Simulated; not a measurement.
Data:

TlBr:
```xyz
2
Lattice="2.2710 1.3111 3.7042 -2.2710 1.3111 3.7042 0.0000 -2.6223 3.7042" Properties=species:S:1:pos:R:3 pbc="T T T"
Tl     0.0000     0.0000     5.5564
Br     0.0000     0.0000     0.0000
```

This is the LDA-relaxed structure.

All from plane-wave PAW LDA, unless another level is named. Predict the electronic dielectric constant ε∞ (DFPT).

6.02.

Predict the static dielectric constant ε0 (ions relaxed, cell fixed).

17.2.

Give the Born charges (a third of the trace).

Tl +1.99, Br -1.99 e.

Space group Fm-3m (rock salt). A made-up cell: these elements were put on the sites of a structure type; the Crystallography Open Database copy checked does not list it. COD files the formula under space group No. 221, so this cell is another polymorph or a model. Its standing as an ambient phase is unchecked. The LDA relaxation started from the rhombohedral α-GeTe type (R-3m) and ended at rock salt; phonons on a q-mesh show no instability. The volume moved by -15 % from the start of the relaxation. Scalar-relativistic: spin–orbit coupling is off unless named, which matters more the heavier the elements.

Potentials: the later of the program's two PAW sets.
